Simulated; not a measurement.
## Energy ranking of CaSiN structures

Method: DFT PBE, scalar-relativistic, plane waves, PAW. Settings: cutoff 420 eV, Γ-centred meshes spaced at most about 0.3 Å⁻¹, and about 0.25 Å⁻¹ or finer for metals (2π included), Gaussian smearing. Spin is collinear in cells that carry moments; the others ran without spin or lost their moments.

The zero of energy is the elements' standard structures at the same level (N₂ as a molecule); no fitted shifts are applied.

Temperature and zero-point effects are left out. Larger cells and other orderings weren't all tried, so the list isn't exhaustive. For metals, differences of a few meV/atom aren't resolved. In Amm2, P4/mmm at 15.4 Å³/atom, P-6m2 at 19.1 Å³/atom, P-6m2 at 15.5 Å³/atom an odd number of electrons in the primitive cell allows no gap without spin; a larger cell or a magnetic state could open one. A magnetic state wasn't ruled out in cells without spin, among them Amm2, P4/mmm at 15.4 Å³/atom, P-6m2 at 19.1 Å³/atom, P-6m2 at 15.5 Å³/atom, P6_3/mmc at 15.5 Å³/atom and others. Another magnetic order may lie lower.

Invented guesses were relaxed alike, and ends that match in structure, energy and magnetic state were merged. ΔE counts from the first row. Coordination counts N atoms around Ca and Si (those within 1.25 times the shortest such distance or 1.15 times the sum of covalent radii; the shortest distance is added where it is long for a bond). The ends were matched against large subsets of the Crystallography Open Database and the Materials Project, so a missing match doesn't prove that a structure is unreported.

| # | reached from | type and space group | atoms | Å³/atom | coordination | ΔE (meV/atom) | gap on mesh (eV) | moments | in databases |
| --- | --- | --- | --- | --- | --- | --- | --- | --- | --- |
| 1 | a relaxed cell, shaken at random and relaxed again | Amm2 (No. 38) | 3 | 15.2 | Ca 4, Si 2 | 0 | 0.00 | none | no match |
| 2 | HoCoC type (P4/mmm) | P4/mmm (No. 123) | 3 | 15.4 | Ca 4, Si 2 | 21 | 0.00 | none | no match |
| 3 | LiNiN type (P-6m2) | P-6m2 (No. 187) | 3 | 19.1 | Ca 3, Si 2 | 303 | 0.00 | none | no match |
| 4 | YGePt type (P-6m2) | P-6m2 (No. 187) | 3 | 15.5 | Ca 6 from 3.0 Å, Si 3 | 517 | 0.00 | none | no match |
| 5 | TmCuSi type (P6_3/mmc) | P6_3/mmc (No. 194) | 6 | 15.5 | Ca 6 from 3.0 Å, Si 3 | 524 | 0.00 | none | no match |
| 6 | TiOF type (P4/mmm) | P4/mmm (No. 123) | 3 | 22.6 | Ca 4, Si 8 from 4.0 Å | 1459 | 0.00 | parallel, 0.8 μB | no match |
| 7 | LiGaIr type (P6_3/mmc) | P6_3/mmc (No. 194) | 6 | 17.9 | Ca 6 from 3.0 Å, Si 6 from 3.0 Å | 1923 | 0.00 | none | no match |
| 8 | random cell | P4/mmm (No. 123) | 3 | 28.0 | Ca 2, Si 8 from 3.8 Å | 2100 | 0.00 | opposed, unequal moments (Si -0.4, N +1.3 μB) | no match |

The lowest: Space group Amm2 (No. 38), orthorhombic, a = 3.345 Å, b = 2.874 Å, c = 9.506 Å. Ca has 4 N at 2.56 Å, 2 Ca at 2.87 Å, 2 Si at 2.95 Å, 4 Si at 3.20 Å and 2 Ca at 3.34 Å; Si is surrounded by 2 N at 1.83 Å, 2 Si at 2.87 Å, 2 Ca at 2.95 Å and 4 Ca at 3.20 Å; N is surrounded by 2 Si at 1.83 Å and 4 Ca at 2.56 Å. Its energy over the elements is −0.56 eV/atom. Whether it is stable depends on the other phases of the system, which aren't compared here. An observed structure of this formula, if there is one, may be missing.

```xyz
3
Lattice="3.3448 0.0000 0.0000 0.0000 1.4371 4.7532 0.0000 -1.4371 4.7532" Properties=species:S:1:pos:R:3 pbc="T T T"
Ca    1.6724    0.0000    6.6797
Si    0.0000    0.0000    9.1121
N     0.0000    0.0000    3.2203
```

The second: Space group P4/mmm (No. 123), tetragonal, a = 3.542 Å, c = 3.678 Å. Ca has 4 N at 2.50 Å and 8 Si at 3.11 Å; Si has 2 N at 1.84 Å and 8 Ca at 3.11 Å; N is surrounded by 2 Si at 1.84 Å and 4 Ca at 2.50 Å. Counting N atoms around Ca and Si, the first and the second both have Ca 4, Si 2. Shaken at random and relaxed again, row 4 falls into row 1, 0.52 eV/atom lower, so it is a saddle point or a shallow minimum. Cells without such a test can be saddle points. Some structure types and database cells were kept out of the candidates from the start, so a known form may be missing.
